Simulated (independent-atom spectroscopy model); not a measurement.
**X-ray reflectivity of GaN / ZnSe / SrTiO₃**

Simulated: specular X-ray reflectivity by Parratt recursion with Névot-Croce roughness and Henke factors; no beam divergence or background; θ is the grazing angle of incidence, not 2θ. Photon energy 6930.3 eV; layers from the top.

| layer | density (g/cm³) | thickness (nm) | roughness of its top (nm) |
| --- | --- | --- | --- |
| GaN | 5.45 | 3.56 | 0.83 |
| ZnSe | 4.81 | 6.66 | 0.3 |
| SrTiO₃ | 5.12 | substrate | 0.89 |

(θ (°), log₁₀ R): (0.100, -0.01), (0.150, -0.01), (0.200, -0.02), (0.250, -0.03), (0.300, -0.05), (0.350, -0.15), (0.400, -1.04), (0.450, -1.38), (0.500, -1.51), (0.550, -1.63), (0.600, -1.79), (0.650, -1.98), (0.700, -2.18), (0.750, -2.40), (0.800, -2.61), (0.850, -2.78), (0.900, -2.92), (0.950, -3.03), (1.000, -3.14), (1.050, -3.26), (1.100, -3.42), (1.150, -3.61), (1.200, -3.84), (1.250, -4.10), (1.300, -4.36), (1.350, -4.58), (1.400, -4.73), (1.450, -4.82), (1.500, -4.89), (1.550, -4.99), (1.600, -5.10), (1.650, -5.22), (1.700, -5.30), (1.750, -5.33), (1.800, -5.33), (1.850, -5.32), (1.900, -5.32), (1.950, -5.34), (2.000, -5.39), (2.050, -5.45)

The reflectivity stays below one half from 0.4° on. Away from its ends the grid shows no minima deeper than 0.02 in log₁₀ R, and log₁₀ R is -5.5 at 2.05°.
